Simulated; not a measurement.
BeSnN$_{2}$:
```xyz
4
Lattice="1.6467 0.9507 5.2404 -1.6467 0.9507 5.2404 0.0000 -1.9015 5.2404" Properties=species:S:1:pos:R:3 pbc="T T T"
Sn     0.0000     0.0000     7.8606
Be     0.0000     0.0000     0.0000
N      0.0000     0.0000    14.1980
N      0.0000     0.0000     1.5232
```

Relaxed with r²SCAN. Special points in fractions of this cell's reciprocal vectors: Γ (0.000, 0.000, 0.000); T (0.500, 0.500, 0.500); H2 (0.811, 0.189, 0.500); H0 (0.500, -0.189, 0.189); L (0.500, 0.000, 0.000); S0 (0.344, -0.344, 0.000); S2 (0.656, 0.000, 0.344); F (0.500, 0.000, 0.500).

Task: List the band energies nearest the valence-band maximum at these points for the unnamed program at the r²SCAN level (PAW).

Result: In eV from the valence-band maximum; about four levels below and three above (degenerate sets whole), none deeper than 8.9 eV; points with the same levels are listed once.

```json
[
 {"k": "Γ", "below": "-1.11 -1.11 -0.21 -0.21", "above": "1.81 5.07 7.90"},
 {"k": "T", "below": "-0.70 -0.70 -0.66 -0.66", "above": "4.03 4.04 7.47"},
 {"k": "H2", "below": "-4.65 -3.29 -1.50 -1.35", "above": "4.70 5.49 6.99"},
 {"k": "L", "below": "-2.76 -2.59 -1.82 -0.75", "above": "2.44 5.50 6.79"},
 {"k": "S0", "below": "-4.60 -3.39 -1.53 -1.37", "above": "4.47 5.82 6.98"},
 {"k": "F", "below": "-3.32 -2.96 -1.85 -0.03", "above": "4.61 4.83 7.72"}
]
```

Space group R-3m. The start of the workflow was typed in or built on a structure type; neither database checked (COD, Materials Project) lists it. Whether it is the stable phase at ambient conditions was not checked. The cell was relaxed with r²SCAN under the symmetry of its start; whether a distortion lowers the energy is not shown. Scalar-relativistic: spin–orbit coupling is off unless named, which matters more the heavier the elements.

Potentials: the earlier of the program's two PAW sets. The files were generated under PBE; for other functionals the program regenerates the frozen cores, and for LDA and PBEsol the local potential too.
